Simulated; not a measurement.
VN: computed property card

VN:
```yaml
crystal:
  lattice:
    - [4.07228, 0.00000, 0.00000]
    - [0.00000, 4.07228, 0.00000]
    - [0.00000, 0.00000, 4.07228]
  atoms:
    - { symbol: V, position: [0.23198, 0.23198, 0.23198] }
    - { symbol: V, position: [0.76802, 0.76802, 0.23198] }
    - { symbol: V, position: [0.23198, 0.76802, 0.76802] }
    - { symbol: V, position: [0.76802, 0.23198, 0.76802] }
    - { symbol: N, position: [0.26028, 0.26028, 0.73972] }
    - { symbol: N, position: [0.73972, 0.73972, 0.73972] }
    - { symbol: N, position: [0.26028, 0.73972, 0.26028] }
    - { symbol: N, position: [0.73972, 0.26028, 0.26028] }
```

Space group P-43m (No. 215); conventional cell a = b = c = 4.072 Å, α = β = γ = 90.00°.

Method: DFT-PBEsol with PAW potentials. Structure relaxed to zero pressure with the same functional. Other levels are named where they apply.

### Cell and energy

```
Property                                                       Value
-----------------------------------------------------  -------------
Volume per atom                                              8.44 Å³
Density                                                   6.39 g/cm³
Formation energy from the elements (no fitted shifts)  -1.18 eV/atom
```

### Electronic structure

```
Property                                                                    Result
------------------------------------  --------------------------------------------
Electronic character                                             metallic (no gap)
Density of states at the Fermi level  0.60 states/eV per atom (mean over ±0.08 eV)
```

### Magnetism

```
Property                                           Value
--------------  ----------------------------------------
Magnetic order  non-magnetic (starting moments vanished)
```

### Mechanics

```
Property                                                                       Value
--------------------------------------------  --------------------------------------
Bulk modulus (Birch–Murnaghan fit)                                           332 GPa
Pressure derivative B′                                                           4.7
Elastic constants (relaxed ions, GPa)                C11 = 456, C12 = 273, C44 = 134
Mechanical stability                          stable (all eigenvalues of C positive)
Hill bulk and shear moduli                                           334 and 115 GPa
Young's modulus                                                              309 GPa
Poisson's ratio                                                                 0.35
Debye temperature from the elastic constants                                   697 K
```

### Phonons

```
Item                                           Result
-----------------------------  ----------------------
Highest zone-centre frequency               606 cm^-1
Zone-centre stability          no imaginary mode at Γ
```

The start of the workflow was typed in or built on a structure type; neither database checked (COD, Materials Project) lists it. It is not the phase usual at ambient conditions (space group No. 225). Symmetry was held in the PBEsol relaxation. The workflow began spin-polarised and lost its moments. As this level gives no gap, shear constants depend on the k-mesh and smearing (Fermi–Dirac, 0.1 eV here). As this level gives no gap, phonon frequencies hold no LO–TO term and depend on the k-mesh and smearing (Fermi–Dirac, 0.1 eV here). On the denser mesh and wider smearing of the elastic run this cell carries a stress of 0.4 GPa. The references are the lowest solids computed at this level, not always the standard phases (solids in place of the gases).

Potentials: the earlier of the program's two PAW sets. The files were generated under PBE; for other functionals the program regenerates the frozen cores, and for LDA and PBEsol the local potential too.
